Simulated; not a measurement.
Be2Si: what symmetry allows forces and stress to be

```
CELL_PARAMETERS angstrom
0.00000 2.64000 2.64000
2.64000 0.00000 2.64000
2.64000 2.64000 0.00000
ATOMIC_POSITIONS crystal
Be 0.75000 0.75000 0.75000
Be 0.29261 0.29261 0.20739
Si 0.00000 0.00000 0.00000
```

Theory: DFT PBE, scalar-relativistic, plane waves, PAW.

Settings: cutoff 420 eV, Γ-centred mesh 12×12×12 on the computed 3-atom cell, Gaussian smearing of 0.10 eV; no spin polarisation.

This distorted cell has space group Imm2, with 4 operations.

**Question.** Without a calculation: in which directions can each atom feel a force?

**Answer.** A force must be left unchanged by every operation that keeps its atom in place, so it lies in the space that those operations leave fixed. Atoms that the group maps onto each other feel forces of one size.
```
atom site symmetry operations at the site equivalent to atom allowed force (Cartesian)
 Be1            mm2                       4                   1   along (0.00, 0.00, 1.00)
 Be2            mm2                       4                   2   along (0.00, 0.00, 1.00)
 Si3            mm2                       4                   3   along (0.00, 0.00, 1.00)
```

That leaves 3 independent force components of 9, tied by 1 condition that the forces sum to zero, so 2 remain. A relaxation in this cell that keeps the symmetry moves the atoms in these directions alone.

**Question.** And the stress tensor?

**Answer.** It must be invariant under the point group, which leaves 3 independent components: yz, xz vanish; xx = yy.

**Question.** Do the computed values obey this?

**Answer.** Yes. Forces (eV/Å):
```
Be1  0.000  0.000  0.069
Be2  0.000  0.000 -0.959
Si3  0.000  0.000  0.890
```

Stress (GPa, compression positive, xx yy zz yz xz xy): 1.37 1.37 1.71 0.00 0.00 -3.64. The program imposes the same operations on density, forces and stress, so this confirms the analysis and is no independent test of the calculation.

Timing: the PBE single point behind this (3 atoms in its input) took 16 s (wall time) on one thread (processor not recorded). Launch command: `dft run input.yaml --threads 1 --pin off --max-ram 1331MiB --backend cpu --events-out ev --progress --plain --runs-dir out`. The program was a development build.
